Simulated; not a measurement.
According to DFT-PBEsol with PAW potentials, Li in the hcp (Mg type) structure (P6_3/mmc) relaxes to a = 3.053 Å, c = 5.003 Å. Li has 12 nearest neighbours from 3.05 Å (anticuboctahedral).

Electronic character: metallic (no gap).

The first step of the workflow began from a Materials Project structure, measured or hypothetical; the Crystallography Open Database files this formula in space group No. 194, but the cells were not matched. It is not the phase usual at ambient conditions (space group No. 229). The cell was relaxed with PBEsol under the symmetry of its start; whether a distortion lowers the energy is not shown. Axis ratios of metals converge slowly with the k-mesh, so a and c are less sure than the volume.

Potentials: the later of the program's two PAW sets.
